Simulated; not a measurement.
A hypothetical structure of MoS₂ (InNi₂ type, not the layered molybdenite), relaxed with its symmetry held. Level of theory: r2SCAN (plane waves to 500 eV, PAW, scalar-relativistic).

```xyz
6
Lattice="4.0597 0.0000 0.0000 -2.0298 3.5158 0.0000 0.0000 0.0000 7.5736" Properties=species:S:1:pos:R:3 pbc="T T T"
Mo     0.0000     2.3438     1.8934
Mo     2.0298     1.1719     5.6802
S      0.0000     0.0000     0.0000
S      0.0000     0.0000     3.7868
S      0.0000     2.3438     5.6802
S      2.0298     1.1719     1.8934
```

Problem. Determine the symmetry and give the standard cell with its independent sites.

Solution. Space group P6₃/mmc (No. 194); a = 4.060 Å, b = 4.060 Å, c = 7.574 Å, α = 90.00°, β = 90.00°, γ = 120.00°

```
atom  site  symmetry       x       y       z
----  ----  --------  ------  ------  ------
Mo      2c      -6m2  0.3333  0.6667  0.2500
S       2a      -3m.  0.0000  0.0000  0.0000
S       2d      -6m2  0.6667  0.3333  0.2500
```

Problem. Give the shortest distances between elements (the closest pairs, up to four, under 3.6 Å).

Solution. Mo–S 2.34 Å; S–S 3.01 Å.

```yaml
volume_per_atom: 18.02 Å³
density: 4.92 g/cm³
band_gap: no gap (metallic)
Density of states at the Fermi level: about 0.56 states/eV/atom (0.05 eV Fermi–Dirac broadening, 13×13×6 k-mesh)
magnetic_moment: net 0.63 μB/atom, ferromagnetic
```

Spin state reached: ferromagnetic (net 0.63 μB/atom); other spin orders were not run from this start.

The run could not lose the symmetry of its start.

All atoms sit on sites fixed by symmetry, so only the cell could relax.

The first start was generated by placing the elements on the sites of a structure type. Molybdenite, the common form of MoS2, has the same space group, P6₃/mmc (No. 194), but is another structure: its S atoms sit on 4f and form layers, and it is a non-magnetic semiconductor.
